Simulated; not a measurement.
Nb$_{2}$OSTe:
```
Nb2OSTe
1.0
    4.08969     0.00000     0.00000
    0.00000     4.08969     0.00000
    0.00000     0.00000    34.00000
O Nb Te S
1 2 1 1
Direct
  0.00000   0.00000   0.47768
  0.50000   0.00000   0.49381
  0.00000   0.50000   0.49381
  0.50000   0.50000   0.55340
  0.50000   0.50000   0.44660
```
The layer is periodic in x and y and isolated along z.

Relaxed with PBE. Special points in fractions of this cell's reciprocal vectors: M (0.500, 0.500, 0.000); Γ (0.000, 0.000, 0.000); X (0.000, 0.500, 0.000).

Q: List the band energies nearest the Fermi level at these points for PBE (plane waves, PAW).

A: In eV from the Fermi level; about four levels below and three above (degenerate sets whole), none deeper than 8.9 eV; points with the same levels are listed once.

```tsv
k	below	above
M	-3.12 -3.12 -1.31 -1.31 -0.50	1.39 1.89 3.01 3.01
Γ	-2.26 -1.88 -1.88 -0.27	0.29 1.69 1.69
X	-2.87 -2.40 -0.66 -0.12	0.17 0.65 0.99
```

Space group P4mm (V2Se2O-type). The layer was typed in or built on a layer type; whether it exists free-standing was not checked. The PBE relaxation kept the symmetry of its start; whether a distortion lowers the energy is not shown. The workflow began spin-polarised and lost its moments. Spin–orbit coupling is left out wherever it is not named.

Potentials: the later of the program's two PAW sets.
